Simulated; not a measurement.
Input:

Input:
```yaml
crystal:
  lattice:
    - [3.0221642366, 0.0, 0.0]
    - [-1.5110821183, 2.6172710033, 0.0]
    - [0.0, 0.0, 9.9800489328]
  atoms:
    - { symbol: O, position: [0.0, 0.0, 0.6537394439] }
    - { symbol: Ti, position: [0.3333333333, 0.6666666667, 0.7430402948] }
    - { symbol: C, position: [0.6666666667, 0.3333333333, 0.874462585] }
    - { symbol: Ti, position: [0.0, 0.0, 0.0] }
    - { symbol: C, position: [0.3333333333, 0.6666666667, 0.125537415] }
    - { symbol: Ti, position: [0.6666666667, 0.3333333333, 0.2569597052] }
    - { symbol: O, position: [0.0, 0.0, 0.3462605561] }
kpoints:
  mp_grid: { grid: [16, 16, 4] }
  band_path:
    path:
      - [[0.0, 0.0, 0.0], [0.5, 0.0, 0.0], [0.3333333333, 0.3333333333, 0.0], [0.0, 0.0, 0.0], [0.0, 0.0, 0.5], [0.5, 0.0, 0.5], [0.3333333333, 0.3333333333, 0.5], [0.0, 0.0, 0.5]]  # Γ-M-K-Γ-A-L-H-A
      - [[0.5, 0.0, 0.5], [0.5, 0.0, 0.0]]  # L-M
      - [[0.3333333333, 0.3333333333, 0.5], [0.3333333333, 0.3333333333, 0.0]]  # H-K
    npoints: 12
hamiltonian:
  xc: r2scan
  dispersion: d4
  pseudopotentials: { kind: paw }
scf:
  n_extra_bands: 14
  convergence: { dr2_threshold: 0.0000000001 }
  occupations: { method: gaussian, width: 0.05 }
checkpoint: { write: metal.run }
output:
  forces: true
  stress: true
  eigenvalues: true
  cutoff_correction: 700 eV
  dos:
    e_range: [-15.0, 12.0]
    de: 0.05
    nscf_kmesh: { grid: [24, 24, 7] }
    projected: { site_lists: { cell: [C, O, Ti] } }
```

Output (shortened):

```
Pseudopotential: O, paw, valence charge 6
Pseudopotential: Ti, paw, valence charge 12
Pseudopotential: C, paw, valence charge 4
Functional definition: r2SCAN
Crystal: 7 atoms, lattice volume = 78.940 Å³
Basis set: ecut = 500 eV, 2041 PW (Γ), exchange–correlation on 96×96×300 points (64 copies of the dense FFT grid, shifted against one another)
Bands: 42, of which v1, the nominal top of the filled ones, is band 28 counted from 1 (27 counted from 0)
Symmetry: 12 space group operations
Space group: P-3m1 (ITA 164), of the structure as read, at distance tolerance 4.3e-5 Å
k-points: 111 of 1024
SCF iter   1: F=—  HF=-9162.044227 eV  |F-HF|=—  |Δ(HF+E_count)|=         —  Δρ=2.49e-2  dr2=7.61e-1  dr2_τ=5.11e-1  ethr=1.77e-3  ⟨swp⟩=6.1  Hψ=19082  notcnv=0  defer=172
preconditioner: auto → LDOS
SCF iter   2: F=—  HF=-9162.461909 eV  |F-HF|=—  |Δ(HF+E_count)|=   4.18e-1  Δρ=4.36e-2  dr2=1.70e0  dr2_τ=1.45e-1  ethr=1.36e-3  ⟨swp⟩=3.0  Hψ=9818  notcnv=0  defer=702  recentre
SCF iter   3: F=—  HF=-9162.168944 eV  |F-HF|=—  |Δ(HF+E_count)|=   2.93e-1  Δρ=7.43e-3  dr2=5.32e-2  dr2_τ=2.73e-3  ethr=1.36e-3  ⟨swp⟩=3.7  Hψ=7841  notcnv=0  defer=702
SCF iter   4: F=—  HF=-9162.160942 eV  |F-HF|=—  |Δ(HF+E_count)|=   8.00e-3  Δρ=1.21e-3  dr2=1.15e-3  dr2_τ=6.36e-5  ethr=9.50e-5  ⟨swp⟩=2.3  Hψ=6543  notcnv=0  defer=672
SCF iter   5: F=—  HF=-9162.161216 eV  |F-HF|=—  |Δ(HF+E_count)|=   2.74e-4  Δρ=5.23e-4  dr2=3.05e-4  dr2_τ=1.88e-5  ethr=2.05e-6  ⟨swp⟩=2.6  Hψ=5819  notcnv=0  defer=672
SCF iter   6: F=—  HF=-9162.161182 eV  |F-HF|=—  |Δ(HF+E_count)|=   3.43e-5  Δρ=1.40e-4  dr2=1.86e-5  dr2_τ=9.14e-7  ethr=5.45e-7  ⟨swp⟩=2.0  Hψ=5214  notcnv=0  defer=672
SCF iter   7: F=—  HF=-9162.161184 eV  |F-HF|=—  |Δ(HF+E_count)|=   1.90e-6  Δρ=4.32e-5  dr2=1.60e-6  dr2_τ=1.55e-7  ethr=3.33e-8  ⟨swp⟩=2.1  Hψ=5634  notcnv=0  defer=672
SCF iter   8: F=—  HF=-9162.161184 eV  |F-HF|=—  |Δ(HF+E_count)|=   2.79e-7  Δρ=1.50e-5  dr2=1.73e-7  dr2_τ=7.62e-9  ethr=2.86e-9  ⟨swp⟩=2.0  Hψ=5658  notcnv=0  defer=672
SCF iter  11: F=-9162.161184 eV  HF=-9162.161184 eV  |F-HF|=3.64e-12  |Δ(HF+E_count)|=  2.11e-10  Δρ=1.58e-7  dr2=1.74e-11  dr2_τ=1.67e-12  ethr=1.00e-12  ⟨swp⟩=11.9  Hψ=21973  notcnv=0
SCF 1 converged in 11 iterations: F = -9162.161184 eV  dr2 = 1.74e-11
NSCF: frozen V_eff on 111 k-points
NSCF: frozen V_eff on 388 k-points
SCF converged after 11 iterations
Free energy (F): -9162.161184 eV
Harris-Foulkes:  -9162.161184 eV  (|F-HF|=3.64e-12)
Internal energy: -9162.160006 eV  (E = F + TS)
E sigma→0 (E₀):  -9162.160595 eV
Entropy (-TS):   -0.001178 eV (-0.168 meV/atom)
Estimated correction to a cutoff of 700 eV: -0.017698 eV
Fermi energy:    11.390024 eV
--- Per-component energies (eV) ---
  E_band       = -567.872859
  E_kinetic    = 1352.731730
  E_local      = -4520.656078  (includes V_loc(G=0)·N_el)
  E_nonlocal   = 158.325940
  E_hartree    = 1880.259082
  E_xc         = -526.289196
  E_vxc        = -748.751256  (∫ρ·V_xc dr)
  E_paw        = -3685.899049  (= ΣΔE_a)
  E_vpaw       = -618.121884  (= ΣTr[D̂ρ^β])
  E_aug_tail   = 0.002477  (compensation charges beyond the density's cutoff)
  E_vtau       = 48.078094  (kinetic-family band-sum trace: ∫τ·v_τ [+ j·A + Jᵃ·Aᵃ] dr)
  E_ewald      = -3819.164549
  E_disp       = -0.596562  (pairwise vdW)
  E_core_change = -0.873801  (= ΣΔE_core)
  E_smearing   = -0.001178  (= −TS)
  E_closure    = 0.000000  (closes the sum)
  Σ components = -9162.161184   (vs F -9162.161184, Δ=0.00e0)
  [band-id]    e_kinetic+e_local+e_nonlocal+2·e_hartree+e_vxc+e_vpaw+e_augmentation_tail+e_vtau = -567.872813   (vs E_band -567.872859, Δ=4.60e-5)
--- Forces (eV/Å), atoms counted from 1 ---
  atom   1  O      0.00000000     0.00000000    -0.00251189
  atom   2  Ti     0.00000000     0.00000000     0.00059329
  atom   3  C      0.00000000     0.00000000    -0.00093274
  atom   4  Ti     0.00000000     0.00000000     0.00000000
  atom   5  C      0.00000000     0.00000000     0.00093274
  atom   6  Ti     0.00000000     0.00000000    -0.00059329
  atom   7  O      0.00000000     0.00000000     0.00251189
  max |Σ_I F_I| component: 3.47e-18 eV/Å
--- Stress (GPa, compression-positive) ---
       -0.013859       0.000000       0.000000
        0.000000      -0.013859       0.000000
        0.000000       0.000000       0.038110
  P = ⅓ Tr σ = 0.0035 GPa (0.035 kbar)
--- Band table (eV; the first three rows and the last of 111) ---
  k-point 0: bands = ["-48.6785", "-48.6780", "-47.7769", "-23.9222", "-23.8942", "-23.6659", "-23.6659", "-23.6658", "-23.6658", "-23.0166", "-22.7811", "-22.7811", "-8.8216", "-8.7346", "-1.3576", "0.3537", "4.9885", "6.0921", "6.0921", "6.1168", "6.1168", …
  k-point 1: bands = ["-48.6785", "-48.6780", "-47.7769", "-23.9225", "-23.8939", "-23.6659", "-23.6659", "-23.6658", "-23.6658", "-23.0166", "-22.7811", "-22.7811", "-8.8191", "-8.7372", "-1.3542", "0.3454", "5.1148", "6.0774", "6.0774", "6.1148", "6.1322", …
  k-point 2: bands = ["-48.6785", "-48.6780", "-47.7769", "-23.9228", "-23.8937", "-23.6659", "-23.6659", "-23.6658", "-23.6658", "-23.0166", "-22.7811", "-22.7811", "-8.8165", "-8.7400", "-1.3508", "0.3371", "5.3263", "5.7917", "6.0684", "6.0684", "6.1418", …
  k-point 110: bands = ["-48.6086", "-48.6086", "-47.7123", "-24.0807", "-24.0746", "-23.9516", "-23.9516", "-23.7750", "-23.7734", "-23.0974", "-23.0454", "-22.9406", "-8.2843", "-8.2211", "0.9875", "1.0517", "5.6187", "5.6546", "6.1526", "6.3986", "6.5568", …
```

Cost: about 2.5 core-minutes (a rough figure) on shared cores.

The start of the workflow was typed in or built on a structure type; neither database checked (COD, Materials Project) lists it. Its standing as an ambient phase is unchecked. The cell was relaxed with r²SCAN+D4 under the symmetry of its start; its stability against distortions is not shown here. The run is not spin-polarised. Without spin polarisation and U, an open-shell compound can come out a false metal.

Potentials: the later of the program's two PAW sets.

The program is a plane-wave DFT code.
